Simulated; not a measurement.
Task: Monolayer Al (flat triangular-type, P6/mmm in the vacuum cell, 1 atoms) is relaxed with the unnamed program at the r²SCAN+D4 level (PAW). What in-plane lattice and thickness result?

Result: a = 2.659 Å; 0.00 Å between the outermost nuclei.

Electronic character: metallic. Work function: 4.43 eV.

The layer was typed in or built on a layer type; whether it exists free-standing was not checked. It is flat by the symmetry kept. The cell was relaxed with r²SCAN+D4 under the symmetry of its start; its stability against distortions is not shown here. The pairwise dispersion correction was not fitted to metals.

Potentials: the later of the program's two PAW sets.
